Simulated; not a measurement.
Ta2C:
```cif
data_C2Ta4
_chemical_formula_sum 'Ta4 C2'
_space_group_name_H-M_alt 'P 1'
_space_group_IT_number 1
_cell_length_a 3.48502
_cell_length_b 3.48502
_cell_length_c 6.46691
_cell_angle_alpha 90.000
_cell_angle_beta 90.000
_cell_angle_gamma 90.000
loop_
_space_group_symop_operation_xyz
  'x, y, z'
loop_
_atom_site_label
_atom_site_type_symbol
_atom_site_fract_x
_atom_site_fract_y
_atom_site_fract_z
_atom_site_occupancy
Ta1 Ta 0.00000 0.00000 0.00000 1
Ta2 Ta 0.50000 0.50000 0.00000 1
Ta3 Ta 0.50000 0.00000 0.36744 1
Ta4 Ta 0.00000 0.50000 0.63256 1
C1 C 0.50000 0.00000 0.72505 1
C2 C 0.00000 0.50000 0.27495 1
```

Relaxed with PBEsol.

Problem. Decompose the optical modes at the zone centre into irreducible representations, and say which are infrared and Raman allowed.

Solution. Point group 4/mmm: Γ_opt = 2A1g + 2A2u + B1g + 3Eg + 2Eu. Infrared: A2u, Eu. Raman: A1g, B1g, Eg.

Problem. Assign frequencies (DFPT, DFT-PBEsol with PAW potentials).

Solution. Eg 55, Eu 82, B1g 144, A2u 185, A1g 203, Eu 203, Eg 259, Eg 326, A1g 449, A2u 460 cm⁻¹.

Subscripts of B labels follow the axes of the standard setting.

Space group P4/nmm. A made-up cell: these elements were put on the sites of a structure type; neither database checked (COD, Materials Project) lists it. COD files the formula under space group No. 164, so this cell is another polymorph or a model. Whether it is the stable phase at ambient conditions was not checked. Symmetry was held in the PBEsol relaxation; of distortions, only those at the zone centre were tested. No spin polarisation was allowed. As this level gives no gap, phonon frequencies hold no LO–TO term and depend on the k-mesh and smearing (Fermi–Dirac, 0.1 eV here). Spin–orbit coupling is left out wherever it is not named.

Potentials: the earlier of the program's two PAW sets. The files were generated under PBE; for other functionals the program regenerates the frozen cores, and for LDA and PBEsol the local potential too.
